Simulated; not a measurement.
Values for one crystal, relaxed and computed with plane-wave PAW r²SCAN+D4; other levels are named.

```yaml
volume_per_atom: 19.81 Å³
band_gap: 0.27 eV (smallest direct gap 0.27 eV)
conduction_band_minimum: at Z
Formation energy from the elements (no fitted shifts): -274 kJ/mol of atoms
valence_band_maximum: at Γ
Hole effective mass, band 1 of 2 at the edge: 1.9 along x, 5.1 along z (mₑ)
Hole effective mass, band 2 of 2 at the edge: 0.44 along x, 5.1 along z (mₑ)
```

**Question.** Which compound is it?
(A) Tl3GaF6, Fm-3m (Tl on 8c, Tl on 4b, Ga on 4a, F on 24e)
(B) TiI3, Pmmn (Pearson symbol oP16)
(C) YbBrO, P4/nmm (Br on 2c, Yb on 2c, O on 2a)
(D) TaTlP2O8, P-3m1 (Pearson symbol hP12)

**Answer.** C, YbBrO, P4/nmm (Br on 2c, Yb on 2c, O on 2a)

The workflow started from an entry of the Crystallography Open Database (COD). Its standing as an ambient phase is unchecked. Symmetry was held in the r²SCAN+D4 relaxation; its stability against distortions is not shown here. Spin order of the final state: ferromagnetic, chosen from 2 collinear starts compared on coarse meshes (ties went to the first, and starts can fall back to one state), not a proven ground state. The 4f shell is in the valence, and the state reached may lie above the lowest one. Other orbital occupations within this spin state were not tried. No Hubbard U is applied. The references are the lowest solids computed at this level, not always the standard phases (solids in place of the gases). Spin–orbit coupling is left out wherever it is not named.

Potentials: the later of the program's two PAW sets.
